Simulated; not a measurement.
# V2N3 as a free-standing sheet: computed properties

V$_{2}$N$_{3}$:
```xyz
5
Lattice="2.7997 0.0000 0.0000 -1.3999 2.4246 0.0000 0.0000 0.0000 36.0000" Properties=species:S:1:pos:R:3 pbc="T T F"
N      0.0000     1.6164    15.6575
V      0.0000     0.0000    16.5970
N      0.0000     1.6164    18.0000
V      0.0000     0.0000    19.4030
N      0.0000     1.6164    20.3425
```
Free-standing layer in the xy plane with vacuum along z and no interaction between images.

Method: plane-wave PAW r²SCAN+D4. Lattice and atoms are relaxed at this level; other levels are named.

### Structure

```
Item                                         Value
-------------------------------------  -----------
In-plane lattice                       a = 2.800 Å
Distance between the outermost nuclei       4.68 Å
```

### Electronic structure

```
Item                    Result
--------------------  --------
Electronic character  metallic
Work function          6.62 eV
```

### Charges

```
Property                             Value
-------------  ---------------------------
Bader charges  N -1.45 to -1.07, V +1.79 e
```

Space group P-6m2 (prismatic M2X3-type). The layer was typed in or built on a layer type; whether it exists free-standing was not checked. The cell was relaxed with r²SCAN+D4 under the symmetry of its start; its stability against distortions is not shown here. The workflow began spin-polarised and lost its moments.

Potentials: the later of the program's two PAW sets.
